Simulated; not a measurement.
Input file for the unnamed code:

Unnamed-code input:
```yaml
crystal:
  lattice:
    - [3.5999998036, 0.0, 0.0]
    - [-1.7999999018, 3.1176912835, 0.0]
    - [0.0, 0.0, 5.6916]
  atoms:
    - { symbol: Tb, position: [0.3333333333, 0.6666666667, 0.75], spin: 6.0 }
    - { symbol: Tb, position: [0.6666666667, 0.3333333333, 0.25], spin: 6.0 }
kpoints:
  mp_grid: { grid: [11, 11, 6] }
basis: { xc_grid: 2 }
hamiltonian:
  xc: pbe
  pseudopotentials: { kind: paw }
magnetization: { spin_polarized: true }
scf:
  occupations: { method: gaussian, width: 0.1 }
relax:
  f_tol: 0.02
  max_steps: 150
  cell: {}
output: { eigenvalues: true, populations: true }
```

Output (shortened):

```
Relaxation: its limit of steps is 150 (relax.max_steps)
Tb: projections on atomic orbitals take those of the free atom [Kr 4d10] 4f9 5s2 5p6 5d0 6s2, of charge +0.00 (hamiltonian.pseudopotentials.projection_atoms) …
Pseudopotentials: kind: paw
Pseudopotential: Tb, paw, valence charge 19
Functional definition: PBE
Crystal: 2 atoms, lattice volume = 63.881 Å³
Basis set: ecut = 420 eV, 1231 PW (Γ), exchange–correlation on 50×50×80 points (8 copies of the dense FFT grid, shifted against one another)
Bands: 30, of which v1, the nominal top of the filled ones, is band 19 counted from 1 (18 counted from 0)
Symmetry: 24 space group operations
Space group: P63/mmc (ITA 194), of the structure as read, at distance tolerance 4.0e-5 Å
k-points: 64 of 726
Initial density: superposition of atomic densities (chi_scale 0.1, normalization cell)
Starting moments: Σ|m| = 12 μB on 2 of 2 sites
Initial wavefunctions: pseudopotential atomic-orbital guess
Eigensolver: davidson
Functional: x = pbe(κ = 0.804, μ = 0.2195149727645171), c = pbe(β = 0.06672455060314922)
Mixer restart at iter 1: flushing history
all-band conjugate gradients solve this SCF's bands
spin=Collinear: Kerker preconditioning applied to the charge; magnetization (m = ρ↑ − ρ↓) channel mixes plain (no charge-response kernel on spin).
Mixer restart at iter 9: flushing history
Mixer restart at iter 12: flushing history
SCF 1 converged in 17 iterations: F = -19887.369614 eV  dr2 = 8.15e-8
relax step   1: F+E_penalty+E_count = -19887.36961440 eV  Δ(F+E_penalty+E_count) = +0.000e0 eV  max|allowed force component| = 7.633e-17 eV/Å  Δτ_max = 0.0000 Å  P = +0.242 GPa  Ω = 63.881 Å³  (17 SCF iters, dr2 threshold 1.00e-7 eV, accepted)
density extrapolation: transplant  |δρ|_rms = 2.531e-1 e/Å³  SAD shift = 7.175e-3 e/Å³
Crystal: 2 atoms, lattice volume = 64.273 Å³
Basis set: ecut = 420 eV, 1243 PW (Γ), exchange–correlation on 50×50×80 points (8 copies of the dense FFT grid, shifted against one another)
Initial density: handed on by an earlier stage of this run
Starting moments: Σ|m| = 12 μB on 2 of 2 sites; this step starts from the density that it was given
Initial wavefunctions: those handed on with the density
spin=Collinear: Kerker preconditioning applied to the charge; magnetization (m = ρ↑ − ρ↓) channel mixes plain (no charge-response kernel on spin).
SCF 2 converged in 9 iterations: F = -19887.370832 eV  dr2 = 5.41e-8
relax step   2: F+E_penalty+E_count = -19887.37083156 eV  Δ(F+E_penalty+E_count) = -1.217e-3 eV  max|allowed force component| = 2.776e-17 eV/Å  Δτ_max = 0.0000 Å  P = +0.078 GPa  Ω = 64.273 Å³  energy of the carried Pulay correction = -1.278e-4 eV  (9 SCF …
density extrapolation: transplant  |δρ|_rms = 2.519e-1 e/Å³  SAD shift = 4.385e-3 e/Å³
Crystal: 2 atoms, lattice volume = 64.459 Å³
spin=Collinear: Kerker preconditioning applied to the charge; magnetization (m = ρ↑ − ρ↓) channel mixes plain (no charge-response kernel on spin).
SCF 3 converged in 8 iterations: F = -19887.371023 eV  dr2 = 7.11e-8
relax step   3: F+E_penalty+E_count = -19887.37102331 eV  Δ(F+E_penalty+E_count) = -1.918e-4 eV  max|allowed force component| = 2.776e-17 eV/Å  Δτ_max = 0.0000 Å  P = +0.005 GPa  Ω = 64.459 Å³  energy of the carried Pulay correction = -1.884e-4 eV  (8 SCF …
Crystal: 2 atoms, lattice volume = 64.459 Å³
Initial wavefunctions: pseudopotential atomic-orbital guess (no wavefunctions were taken with the density)
spin=Collinear: Kerker preconditioning applied to the charge; magnetization (m = ρ↑ − ρ↓) channel mixes plain (no charge-response kernel on spin).
SCF 4 converged in 9 iterations: F = -19887.371225 eV  dr2 = 2.38e-12
relax step   4: F+E_penalty+E_count = -19887.37122539 eV  Δ(F+E_penalty+E_count) = -2.021e-4 eV  max|allowed force component| = 1.821e-17 eV/Å  Δτ_max = 0.0000 Å  P = +0.007 GPa  Ω = 64.459 Å³  stress off target by 1.36e-2 GPa  SCF on the basis re-selected at …
the relaxation's final electronic state is not compared with the one that a single-point calculation of its input finds at the relaxed geometry …
SCF converged after 9 iterations
Magnetization: 11.9559 μB (24.9779 up, 13.0221 down)
Absolute magnetization: 11.9578 μB (∫|ρ↑−ρ↓|, with the PAW one-centre terms)
Spin contamination: 0.1285 ħ² per cell (⟨S²⟩ above its minimum at these occupations)
Per-site moments (μB) at R_I (Å): [(5.907576629198375, 1.4643263432965925), (5.907576629198373, 1.4643263432965925)]
Free energy (F): -19887.371225 eV
Harris-Foulkes:  -19887.371225 eV  (|F-HF|=7.28e-12)
Internal energy: -19887.308155 eV  (E = F + TS)
E sigma→0 (E₀):  -19887.339690 eV
Entropy (-TS):   -0.063070 eV (-31.535 meV/atom)
Fermi energy:    12.262567 eV
--- Per-component energies (eV) ---
  E_band       = -37.689851
  E_kinetic    = 704.114110
  E_local      = -5693.643827  (includes V_loc(G=0)·N_el)
  E_nonlocal   = 1332.298736
  E_hartree    = 2297.888385
  E_xc         = -377.374332
  E_vxc        = -408.497178  (∫ρ·V_xc dr)
  E_paw        = -13433.154482  (= ΣΔE_a)
  E_vpaw       = -567.738598  (= ΣTr[D̂ρ^β])
  E_aug_tail   = -0.000010  (compensation charges beyond the density's cutoff)
  E_ewald      = -4717.436735
  E_smearing   = -0.063070  (= −TS)
  E_closure    = 0.000000  (closes the sum)
  Σ components = -19887.371225   (vs F -19887.371225, Δ=0.00e0)
--- Forces (eV/Å), atoms counted from 1 ---
  atom   1  Tb     0.00000000     0.00000000     0.00000000
  atom   2  Tb     0.00000000     0.00000000     0.00000000
  max |Σ_I F_I| component: 4.63e-18 eV/Å
--- Stress (GPa, compression-positive) ---
        0.002990       0.000000       0.000000
        0.000000       0.002990       0.000000
        0.000000       0.000000       0.013576
  P = ⅓ Tr σ = 0.0065 GPa (0.065 kbar)
  The stress holds the Pulay correction. Without it, at fixed plane waves, as pw.x and ABINIT print it: P = -0.0450 GPa
  The stress includes an estimate of the error left by incomplete SCF convergence (largest component 0.0001 GPa).
--- Band table (eV; the first three rows and the last of 128) ---
  k-point 0 ↑: bands = ["-33.8383", "-33.7739", "-10.8426", "-10.2510", "-10.2510", "-10.1485", "-10.1485", "-10.1152", "7.3110", "8.0601", "8.0601", "8.0834", "8.0834", "8.1270", "8.1270", "8.1877", "8.1877", "8.1936", "8.1987", "8.4640", "8.4745", "8.6598", …
  k-point 1 ↑: bands = ["-33.8340", "-33.7782", "-10.7970", "-10.2442", "-10.2442", "-10.1675", "-10.1554", "-10.1554", "7.5083", "8.0561", "8.0561", "8.0769", "8.0769", "8.1376", "8.1376", "8.1898", "8.1898", "8.1939", "8.1983", "8.4644", "8.4732", "8.6658", …
  k-point 2 ↑: bands = ["-33.8223", "-33.7901", "-10.6704", "-10.3074", "-10.2256", "-10.2256", "-10.1743", "-10.1743", "8.0517", "8.0517", "8.0589", "8.0639", "8.0639", "8.1594", "8.1594", "8.1897", "8.1897", "8.1949", "8.1974", "8.4663", "8.4698", "8.6832", …
  k-point 63 ↓: bands = ["-31.1827", "-31.1827", "-8.9075", "-8.9075", "-8.6896", "-8.6896", "-8.3483", "-8.3483", "11.7398", "11.7398", "12.1595", "12.1595", "12.2386", "12.2386", "12.3624", "12.3624", "12.7206", "12.7206", "12.8373", "12.8373", "12.9236", …
  band table: 30 of 30 bands, residual norms ≤ 1.0e-3 eV
--- Relaxed structure (3 steps of the walk, 3 accepted, 1 SCFs on fresh bases) ---
  F+E_penalty+E_count = -19887.37122539 eV   max|allowed force component| = 1.821e-17 eV/Å   (the final SCF, on the basis selected at the relaxed cell)
to start a new deck from the relaxed geometry:
  cell:  # Å, volume = 64.4586 Å³
    - [3.594716015461352, 0.0, 0.0]
    - [-1.797358007730676, 3.113115388780306, 0.0]
    - [0.0, 0.0, 5.759977355823057]
  atoms:
    - { symbol: Tb, position: [0.33333333333333337, 0.6666666666666667, 0.7500000000000001] }
    - { symbol: Tb, position: [0.6666666666666667, 0.33333333333333337, 0.25] }
--- Löwdin populations: 2 sites ---
  site symbol       q [e]    m [muB]
     0     Tb     18.9627     5.9495
     1     Tb     18.9627     5.9495
  spilling = 0.001961 (of n_electrons = 38.000000)
```

Cost: around 70 core-seconds (rough) on shared cores.

Space group P6_3/mmc (hcp (Mg type)). Symmetry was held in the PBE relaxation. The run shown starts from the moments given and stays ferromagnetic, which is not a proven ground state. Textbook magnetic order: helical, then ferromagnetic on cooling. The 4f shell is in the valence, and the state reached may lie above the lowest one. No Hubbard U is applied. Scalar-relativistic: spin–orbit coupling is off unless named, which matters more the heavier the elements.

Potentials: the later of the program's two PAW sets.

The unnamed code is a plane-wave DFT program.
